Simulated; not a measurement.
Mo2N:
```
CELL_PARAMETERS angstrom
     -2.12693     2.12693     4.01256
      2.12693    -2.12693     4.01256
      2.12693     2.12693    -4.01256
ATOMIC_POSITIONS crystal
  Mo 0.98910 0.48910 0.50000
  Mo 0.23910 0.23910 0.00000
  Mo 0.76090 0.76090 0.00000
  Mo 0.51090 0.01090 0.50000
  N  0.25000 0.75000 0.50000
  N  0.50000 0.50000 0.00000
```

Relaxed with the unnamed program at the PBE level (PAW). Indices refer to the conventional cell of I4_1/amd, a = b = 4.254 Å, c = 8.025 Å, α = β = γ = 90.00°.

Problem. Simulate the powder diffraction pattern (Ag Kα, λ = 0.560885 Å; lines above 1 %) up to 2θ = 30°.

Solution. Simulated powder pattern, Ag Kα, λ = 0.560885 Å (kinematic, ideal powder, no thermal factors, no anomalous dispersion; the 30 strongest lines at most, above 1 %, up to 2θ = 30°):

```tsv
2θ (°)	d (Å)	I/Imax (%)	hkl
13.38	2.407	100	(112)
14.23	2.265	3.6	(103)
15.15	2.127	47	(200)
16.07	2.006	19	(004)
20.84	1.550	2.2	(213)
21.49	1.504	17	(220)
21.53	1.502	1.2	(105)
22.16	1.459	28	(204)
25.40	1.275	32	(312)
26.43	1.227	1.3	(215)
26.53	1.222	12	(116)
26.95	1.203	15	(224)
29.35	1.107	1.5	(107)
```

The first step of the workflow began from a Materials Project structure, measured or hypothetical; the Crystallography Open Database files this formula in space group No. 141, but the cells were not matched. Its standing as an ambient phase is unchecked. Symmetry was held in the PBE relaxation. At this level the phase is dynamically unstable (imaginary phonons). The run is not spin-polarised.

Potentials: the later of the program's two PAW sets.
